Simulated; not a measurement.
```cif
data_K8Si46
_chemical_formula_sum 'Si46 K8'
_space_group_name_H-M_alt 'I-43m'
_space_group_IT_number 217
_space_group_name_Hall 'I -4 2 3'
_cell_length_a 10.29276
_cell_length_b 10.29276
_cell_length_c 10.29276
_cell_angle_alpha 90.000
_cell_angle_beta 90.000
_cell_angle_gamma 90.000
loop_
_atom_site_label
_atom_site_type_symbol
_atom_site_symmetry_multiplicity
_atom_site_Wyckoff_symbol
_atom_site_fract_x
_atom_site_fract_y
_atom_site_fract_z
_atom_site_occupancy
Si1 Si 2 a 0.00000 0.00000 0.00000 1
Si2 Si 8 c 0.13399 0.13399 0.13399 1
Si3 Si 12 d 0.00000 0.25000 0.50000 1
Si4 Si 24 g 0.08214 0.08214 0.35738 1
K1 K 8 c 0.31004 0.31004 0.31004 1
```

**Question.** Compute the powder pattern for neutron radiation (λ = 1.5401 Å).

**Answer.** Simulated powder pattern, neutron, λ = 1.5401 Å (kinematic, ideal powder, no thermal factors, coherent scattering alone; the 30 strongest lines at most, above 1 %, up to 2θ = 90°):

| 2θ (°) | d (Å) | I/Imax (%) | hkl |
|---|---|---|---|
| 17.21 | 5.146 | 8.8 | (200) |
| 21.12 | 4.202 | 8.0 | (211) |
| 30.04 | 2.971 | 33 | (222) |
| 32.51 | 2.751 | 100 | (321) |
| 37.01 | 2.426 | 44 | (411)+(330) |
| 43.00 | 2.101 | 10 | (422) |
| 44.85 | 2.019 | 8.4 | (431)+(510) |
| 48.38 | 1.879 | 29 | (521) |
| 50.08 | 1.820 | 54 | (440) |
| 51.73 | 1.765 | 31 | (433)+(530) |
| 53.34 | 1.715 | 10 | (442)+(600) |
| 54.93 | 1.670 | 95 | (532)+(611) |
| 62.44 | 1.486 | 6.2 | (444) |
| 63.88 | 1.456 | 8.4 | (710)+(550) |
| 65.30 | 1.427 | 12 | (640) |
| 66.70 | 1.401 | 25 | (721)+(633) |
| 68.09 | 1.375 | 15 | (642) |
| 69.47 | 1.352 | 9.8 | (730) |
| 72.19 | 1.307 | 11 | (651)+(732) |
| 74.86 | 1.267 | 14 | (554)+(811) |
| 76.19 | 1.248 | 9.1 | (820)+(644) |
| 77.50 | 1.230 | 15 | (653) |
| 78.81 | 1.213 | 7.4 | (822) |
| 80.12 | 1.197 | 25 | (831)+(743) |
| 81.42 | 1.181 | 23 | (662) |
| 82.71 | 1.165 | 21 | (752) |
| 84.00 | 1.151 | 6.0 | (840) |
| 85.29 | 1.137 | 7.0 | (833)+(910) |
| 86.58 | 1.123 | 7.0 | (842) |
| 87.86 | 1.110 | 44 | (921)+(655) |

Relaxed structure: PBE, not spin-polarised, no dispersion term. This is a model phase: the elements were set into a structure type, and it need not exist. (spglib and pymatgen; tolerance 0.01 Å.)
